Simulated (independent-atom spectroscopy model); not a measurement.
**Rb₂LuAgCl₆: electron backscattering and penetration**

Material: Rb₂LuAgCl₆, density 3.649 g/cm³ (from a DFT-relaxed cell). Monte Carlo simulation with 6000 electron tracks, free-atom Dirac elastic cross sections and the Joy-Luo stopping power; no straggling, secondaries or channelling.

Input settings:

```yaml
task: "sem"
elements: ["Rb", "Lu", "Ag", "Cl"]
counts: [2, 1, 1, 6]
density: 3.649   # g/cm^3
beam_energy: [7, 15, 50]   # keV
tilt: 70   # deg
```

Beam tilt 70° from the normal.

```csv
beam (keV),backscatter coefficient,mean exit energy / beam energy,depth holding 99 % of tracks (nm),median deposition depth (nm),radius holding 90 % of exits (nm)
7,0.59,0.80,420,95,250
15,0.61,0.82,1400,340,840
50,0.63,0.84,10000,2600,5900
```

Run: 1.7 s of CPU time on 1 thread of Intel(R) Xeon(R) Processor @ 2.60GHz (shared host), peak memory 0.87 GiB.
